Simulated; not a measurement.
## Stability checks on a candidate for YScO3

The cell was found from a structure generator's guess, not taken from experiment.

Method: DFT PBE, scalar-relativistic, plane waves, PAW. Plane waves to 420 eV, a 6×6×6 mesh through Γ for the 5-atom cell and 0.02 eV Gaussian smearing; no spin polarisation.

```
Y Sc O
1.0
     3.58375    0.00000    0.00000
     0.00000    2.06587    5.34175
     0.00000   -2.06587    5.34175
Y Sc O
1 1 3
Direct
  0.00000 0.82195 0.82195
  0.50000 0.50660 0.50660
  0.00000 0.40582 0.40582
  0.50000 0.95955 0.95955
  0.50000 0.68984 0.68984
```

Energies over the elements count from the elements' standard structures at the same level (O₂ as a molecule), with no fitted energy shifts.

Problem. These tests were run: energy against the elements; random kick, then relaxation without symmetry; phonons on a 2×2×2 q mesh; elastic tensor. What do they show?

Solution.

```csv
test,result
energy against the elements,−3.496 eV/atom
"random kick, then relaxation without symmetry",returns
phonons on a 2×2×2 q mesh,"no imaginary mode on the mesh, but the interpolation dips to 16i cm⁻¹ between its points"
elastic tensor,least eigenvalue 19 GPa
```

It fails none of these tests outright. Other phases of the system weren't compared here, so this isn't yet thermodynamic stability. Undecided within the accuracy: phonons on a 2×2×2 q mesh.

The kick test ran on a coarse mesh. The run for the phonons used a 6×6×6 k mesh. The run for the elastic tensor used a 6×6×6 k mesh.

Wall times, where recorded: PBE single point (5 atoms), 5 s; PBE cell relaxation (5 atoms), 24 s; PBE elastic-constant run (5 atoms), 19 min; PBE phonon run, 23 min. They ran on one thread of Arm Neoverse V2. Launch command: `dft run input.yaml --threads 1 --pin off --max-ram 3072MiB --backend cpu --events-out ev --progress --plain --runs-dir out`. This isn't a like-for-like benchmark. The hosts were shared, so the times are rough. The program was a development build.
